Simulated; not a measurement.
A slice through hypothetical InP (wurtzite). The slice is one period of a (1 -1 0 0) plane (indices of the conventional cell) through atoms, with edges u (4.17 Å) and v (6.85 Å, at 90° to u); positions are given as fractions (u, v).

Method: r2SCAN (plane waves to 500 eV, PAW, scalar-relativistic). k mesh 9×9×5. Inside the PAW spheres the values are not all-electron values, and peaks at nuclei hang on which shells count as valence. InP was placed on the wurtzite prototype; in this space group it isn't among the measured cells at hand, so it is a hypothetical phase, unless it forms under other conditions; the measured ambient cells at hand have space group No. 216. InP was relaxed with its symmetry unable to fall.

```
|22335555554433332222222233334455555533|
|44445555444433333333333333334444555544|
|55555555444433333333333333334444555555|
|44444444443333333333333333333344444444|
|44443333333333333333333333333333333344|
|33333322222222222222222222222222223333|
|22222222111122222222222222221111222222|
|11111111111111112222222211111111111111|
|00000000001111111111111111111100000000|
|00000000000011111111111111110000000000|
|00000000001111112222222211111100000000|
|00111111111111222222222222111111111111|
|11111111112222222222222222222211111111|
|22222222222222223333333322222222222222|
|44443333333333333333333333333333333344|
|55554444333333333333333333333333444455|
|77776655443333333333333333333344556677|
|88887766444433333333333333334444667788|
|99998877554433333333333333334455778899|
|99998877554433332222222233334455778899|
|99998877554433222222222222334455778899|
|88887766443322221111111122223344667788|
|77776655443322111111111111223344556677|
|55555544332211110000000011112233445555|
|44444433332211000000000000112233334444|
|44444433332211000000000000112233334444|
|44444444332211110000000011112233444444|
|55554444333322110000000011223333444455|
|55555544443322111100001111223344445555|
|44555555443333221111111122333344555555|
|22334455444433222211112222334444554433|
|00224455554433332222222233334455554422|
```
Scale: ten equal steps from -1.64 (start of '0') to 1.12 (end of '9'), in the order '0123456789'. Values: log₁₀ of the valence density in e/Å³. The map has 19 points along u (two characters each, u = 0 at the left) and 32 along v (v = 0 in the bottom row). The scale is logarithmic, as a density can span decades between atoms and voids.

Where are the atoms on this slice, and which are they?

In at (0.00, 0.37); P at (0.00, 0.00).
